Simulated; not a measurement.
**Property card for GaSb**

GaSb (rock salt, Fm-3m), a = b = c = 5.6961 Å, α = β = γ = 90.00°; the cell used has 2 atoms.

Space group Fm-3m (No. 225), rock salt; conventional cell a = 5.6961 Å, b = 5.6961 Å, c = 5.6961 Å, α = 90.00°, β = 90.00°, γ = 90.00°.

Method: the unnamed program at the PBEsol level (PAW). The cell and atoms are relaxed at this level. Other levels are named where they apply.

**Cell and energy**

- Volume per atom: 23.10 Å³
- Density: 6.88 g/cm³
- Formation energy from the elements (no fitted shifts): 0.027 eV/atom

**Electronic structure**

- Electronic character: metallic (no gap)
- Density of states at the Fermi level: 0.52 states/eV per atom (mean over ±0.08 eV)
- Gap with spin–orbit coupling: none (metallic)

**Mechanics**

* **Bulk modulus (Birch–Murnaghan fit)**: 64.6 GPa
* **Pressure derivative B′**: 4.9
* **Elastic constants (relaxed ions, GPa)**: C11 = 134, C12 = 30.3, C44 = 7.5
* **Mechanical stability**: stable (all eigenvalues of C positive)
* **Hill bulk and shear moduli**: 64.8 and 18.3 GPa
* **Young's modulus**: 50.1 GPa
* **Poisson's ratio**: 0.37
* **Debye temperature from the elastic constants**: 192 K

**Phonons**

* **Highest zone-centre frequency**: 3.62 THz
* **Zone-centre stability**: no imaginary mode at Γ

The start of the workflow was typed in or built on a structure type; neither database checked (COD, Materials Project) lists it. It is not the phase usual at ambient conditions (space group No. 216). The PBEsol relaxation kept the symmetry of its start. As this level gives no gap, shear constants depend on the k-mesh and smearing (Fermi–Dirac, 0.1 eV here). As this level gives no gap, phonon frequencies hold no LO–TO term and depend on the k-mesh and smearing (Fermi–Dirac, 0.1 eV here). The references are the lowest solids computed at this level, not always the standard phases. Spin–orbit coupling is left out wherever it is not named.

Potentials: the earlier of the program's two PAW sets. The files were generated under PBE; for other functionals the program regenerates the frozen cores, and for LDA and PBEsol the local potential too.
